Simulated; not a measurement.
## Property card for HfS3

HfS3:
```
HfS3
1.0
    5.15410     0.00000     0.00000
    0.00000     3.61869     0.00000
   -0.91020     0.00000     9.86201
Hf S
2 6
Direct
  0.27478   0.75000   0.64034
  0.72522   0.25000   0.35966
  0.90100   0.75000   0.20181
  0.09900   0.25000   0.79819
  0.24150   0.25000   0.45160
  0.75850   0.75000   0.54840
  0.50569   0.25000   0.79874
  0.49431   0.75000   0.20126
```

Space group P2_1/m (No. 11); conventional cell a = 5.1541 Å, b = 3.6187 Å, c = 9.9039 Å, α = 90.00°, β = 95.27°, γ = 90.00°.

Method: the unnamed program at the PBE level (PAW). Structure relaxed to zero pressure with the same functional. Other levels are named where they apply.

**Cell and energy**

| Item | Value |
|---|---|
| Volume per atom | 22.99 Å³ |
| Density | 4.96 g/cm³ |
| Formation energy from the elements (no fitted shifts) | -1.19 eV/atom |

**Electronic structure**

| Property | Result |
|---|---|
| Band gap | 1.12 eV (indirect) |
| Valence-band maximum | at Γ |
| Conduction-band minimum | at B (k = 0.000, 0.000, 0.500 in fractions of the reciprocal vectors) |
| Smallest direct gap on the standard path | 1.16 eV |

The first step of the workflow began from a Materials Project structure, measured or hypothetical; the Crystallography Open Database copy checked does not list it. Whether it is the stable phase at ambient conditions was not checked. Symmetry was held in the PBE relaxation; whether a distortion lowers the energy is not shown. No spin polarisation was allowed. A crystal of weakly bound layers computed without a dispersion correction: the cell and the soft elastic constants depend strongly on that. The references are the lowest solids computed at this level, not always the standard phases. Scalar-relativistic: spin–orbit coupling is off unless named, which matters more the heavier the elements.

Potentials: the later of the program's two PAW sets.
